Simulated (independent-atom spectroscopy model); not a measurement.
**La₂H₅: photon attenuation**

Material: La₂H₅, density 5.329 g/cm³ (from a DFT-relaxed cell). Calculated by the mixture rule from the Elam, Ravel and Sieber tables (narrow beam).

Input settings:

```yaml
task: "attenuation"
elements: ["La", "H"]
counts: [2, 5]
density: 5.329   # g/cm^3
photon_energy: [15, 17.48, 29.5, 29.7, 59.54, 122.1, 135.0, 140.5, 300, 511]   # keV
```

| hν (keV) | μ/ρ (cm²/g) | half-value layer (mm) | photo (%) | coherent (%) | incoherent (%) |
| --- | --- | --- | --- | --- | --- |
| 15 | 66.12 | 0.0197 | 97.0 | 2.9 | 0.1 |
| 17.48 | 43.88 | 0.0296 | 96.1 | 3.7 | 0.2 |
| 29.5 | 10.81 | 0.120 | 91.5 | 7.6 | 0.9 |
| 29.7 | 10.62 | 0.122 | 91.4 | 7.6 | 0.9 |
| 59.54 | 8.988 | 0.145 | 95.6 | 3.1 | 1.2 |
| 122.1 | 1.359 | 0.957 | 86.0 | 6.0 | 7.9 |
| 135 | 1.055 | 1.23 | 83.4 | 6.5 | 10.1 |
| 140.5 | 0.9554 | 1.36 | 82.3 | 6.7 | 11.0 |
| 300 | 0.1963 | 6.62 | 47.8 | 8.0 | 44.2 |
| 511 | 0.1006 | 12.9 | 23.2 | 5.6 | 71.2 |
